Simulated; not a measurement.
## B₀ against volume per atom: a fit and a prediction

Computed values for 8 crystals follow; one value of B₀ is withheld.

Levels of theory: B₀: r²SCAN, Birch–Murnaghan fit of energy against volume; volume per atom: r²SCAN, relaxed cell.

Runs started from generated or typed cells of the structure named: NaCl; MgO. Whether these are the forms stable at ambient conditions was not checked: CsGeI3 (R3m, hR5). Spin–orbit coupling is left out unless named.

| crystal | V (Å³/atom) | B₀ (GPa) |
|---|---|---|
| NaCl (rock salt) | 22.04 | … |
| MgO (rock salt) | 9.29 | 167 |
| LiCl (rock salt) | 16.70 | 34.8 |
| CsI (CsCl type) | 49.01 | 12.1 |
| CsCl (CsCl type) | 35.49 | 18.3 |
| KCl (rock salt) | 31.15 | 19.1 |
| AgCl (rock salt) | 21.31 | 50.5 |
| CsGeI3 (R3m, hR5) | 44.23 | 9.54 |

Task: Fit ln(B₀) = c + k × ln(volume per atom) by least squares to the 7 complete rows, with the units of the table, and predict the withheld value.

Result: Logarithms (x, y): MgO (2.229, 5.118); LiCl (2.815, 3.550); CsI (3.892, 2.493); CsCl (3.569, 2.907); KCl (3.439, 2.950); AgCl (3.059, 3.922); CsGeI3 (R3m, hR5) (3.789, 2.255). Means: x̄ = 3.256, ȳ = 3.314. Sums of products about the means: Sxx = 2.108, Sxy = −3.357. Slope k = −3.357/2.108 = −1.59; intercept c = 3.314 − (−1.59) × 3.256 = 8.491; r² = 0.93. For NaCl, x = 3.093, so y = 8.491 + (−1.59) × 3.093 = 3.573 and B₀ = e^(3.573) = 35.6 GPa.

The calculation gives 27.5 GPa, a factor of 1.29 below the estimate. The fitted rows scatter by a factor of 1.34 (standard error of the fit), so this miss is within the scatter, in the logarithm; the row farthest from the line is LiCl. The usual reason for the trend: a modulus is an energy per volume, so compact lattices are stiff. The line is a summary of these rows, no law.

Where several phases of a formula are at hand, those over 0.1 eV/atom above the lowest were not drawn (by r²SCAN where it compared them, else by the largest value; a layered or molecular lowest phase counts only with a dispersion term); other phases could lie lower still. The rows are a sample with a lean to familiar crystals, kept because the fitted rows follow a line with r² over 0.75 in the expected sense, which many samples do not; the withheld row is never an end of the range. Limits of the draw: no layered crystals, B₀′ of 2 to 8; no unfamiliar magnets, and cubic perovskites only if shown or known to be stable. As a rule kept out of such tables: 4f compounds, open-shell compounds run without a Hubbard term, cells found unstable in the tests at hand, cells close to a higher symmetry, and runs set to a pressure or over 12 % in volume from the crystal's fullest run.
